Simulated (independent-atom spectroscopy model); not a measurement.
Model calculation of the refractive index n = 1 − δ + i β from Henke atomic scattering factors, independent atoms; the tables cover 30 eV to 30 keV.

The intended calculation: Zn₂Cr₃FeO₈, density 5.068 g/cm³, photon energy 1253.6 eV.

Task: This was typed. What does the program do?

```yaml
formula: Zn2Cr3FeO8
density: -5.068   # g/cm3
photon_energy: 1253.6   # eV
```

Result: It refuses the input: density must be positive. The density has a minus sign. The sound input gives δ = 5.957e-04 and β = 1.921e-04.
